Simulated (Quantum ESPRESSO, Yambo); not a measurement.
## G0W0 results for BN monolayer

```
CELL_PARAMETERS angstrom
      2.50786     0.00000     0.00000
     -1.25393     2.17187     0.00000
      0.00000     0.00000    13.00000
ATOMIC_POSITIONS crystal
  B  0.66667 0.33333 0.00000
  N  0.33333 0.66667 0.00000
```

The layer was cut from Materials Project entry mp-984 and relaxed with PBE+D3(BJ) in a cell 13.0 Å high, with the Coulomb interaction truncated along z.

Starting point: PBE (Quantum ESPRESSO, PseudoDojo norm-conserving, 84 Ry, without SOC). G0W0 in Yambo: 12×12×1 Γ-centred k mesh, 45 bands and a 6 Ry block in the screening, 45 bands in G with the Bruneval-Gonze terminator, plasmon pole fitted at 27.2 eV, slab-truncated Coulomb interaction, stochastic integration of W near q = 0.

- PBE gap along the band path = 4.70 eV
- PBE gap between the mesh's edge points (K → K) = 4.70 eV
- G0W0 gap between the same points = 7.26 eV
- smallest G0W0 gap among all computed states (the edges move to other k points) = 6.43 eV

```tsv
k point	band	E PBE (eV)	E QP (eV)	shift (eV)	Z
Γ	VB	-1.36	-2.48	-1.12	0.82
Γ	CB	4.75	5.44	0.69	0.91
M	VB	-0.90	-2.08	-1.18	0.82
M	CB	4.82	6.38	1.56	0.84
K	VB	0.00	-0.98	-0.98	0.82
K	CB	4.70	6.28	1.58	0.84
```

Energies count from the PBE valence-band maximum.

Convergence of the G0W0 settings was not tested.
